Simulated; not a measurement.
With the unnamed program at the PBEsol level (PAW), LiNbO$_{3}$ in the trigonal phase (R-3c; Li on 6a, Nb on 6b, O on 18e) relaxes to a = 5.182 Å, c = 13.648 Å. Li has 3 nearest neighbours from 1.97 Å (trigonal planar); Nb has 6 nearest neighbours from 1.98 Å (octahedral). Against the elements it lies at -2.56 eV/atom, with no fitted shifts.

The Kohn–Sham gap is 2.55 eV (indirect). HSE06 on the same cell gives 3.96 eV. Gap from PBEsol with spin–orbit coupling: 2.55 eV. Electrons at the band edge weigh 0.32, 0.53, 7.0 mₑ (principal values). The hole mass is 1.3, 2.1, 2.1 mₑ (principal values).

An equation-of-state fit gives a bulk modulus of 151 GPa. The relaxed-ion elastic constants in GPa are C11 = 281, C12 = 71.0, C13 = 99.8, C14 = -30.7, C33 = 268, C44 = 101. The elastic constants imply a Debye temperature near 681 K. Perturbation theory gives ε∞ = 6.14 (xx = yy), 6.85 (zz). Born charges are Li +1.13, Nb +8.62, O -3.25 e.

The first step of the workflow began from a Materials Project structure, measured or hypothetical; the Crystallography Open Database files this formula in space group No. 167, but the cells were not matched. It is not the phase usual at ambient conditions (space group No. 161). The PBEsol relaxation kept the symmetry of its start; its stability against distortions is not shown here. The run is not spin-polarised. The references are the lowest solids computed at this level, not always the standard phases (solids in place of the gases). Scalar-relativistic: spin–orbit coupling is off unless named, which matters more the heavier the elements.

Potentials: the later of the program's two PAW sets.
